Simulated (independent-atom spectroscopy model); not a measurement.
**X-ray reflectivity of Pt / GaAs**

Simulated: specular X-ray reflectivity by Parratt recursion with Névot-Croce roughness and Henke factors; no beam divergence or background; θ is the grazing angle of incidence, not 2θ. Photon energy 10000 eV; layers from the top.

| layer | density (g/cm³) | thickness (nm) | roughness of its top (nm) |
| --- | --- | --- | --- |
| Pt | 21.24 | 19.3 | 0.44 |
| GaAs | 5.32 | substrate | 0.3 |

```tsv
θ (°)	log₁₀ R
0.09	-0.01
0.13	-0.02
0.17	-0.03
0.21	-0.03
0.25	-0.04
0.29	-0.05
0.33	-0.06
0.37	-0.08
0.41	-0.12
0.45	-0.22
0.49	-0.76
0.53	-0.77
0.57	-1.27
0.61	-1.55
0.65	-1.27
0.69	-1.72
0.73	-2.39
0.77	-1.75
0.81	-1.82
0.85	-2.55
0.89	-2.66
0.93	-2.14
0.97	-2.24
1.01	-3.00
1.05	-3.13
1.09	-2.52
1.13	-2.56
1.17	-3.18
1.21	-3.82
1.25	-2.93
1.29	-2.85
1.33	-3.27
1.37	-4.91
1.41	-3.40
1.45	-3.14
1.49	-3.37
1.53	-4.47
1.57	-4.04
1.61	-3.48
1.65	-3.53
1.69	-4.13
1.73	-5.17
1.77	-3.91
1.81	-3.75
1.85	-4.06
1.89	-5.49
1.93	-4.50
1.97	-4.05
2.01	-4.14
2.05	-4.79
2.09	-5.41
2.13	-4.46
2.17	-4.33
2.21	-4.65
2.25	-5.76
2.29	-5.02
2.33	-4.62
2.37	-4.71
2.41	-5.28
2.45	-5.74
```

The reflectivity stays below one half from 0.49° on. Away from its ends the grid shows 11 minima deeper than 0.02 in log₁₀ R, and log₁₀ R is -5.7 at 2.45°.
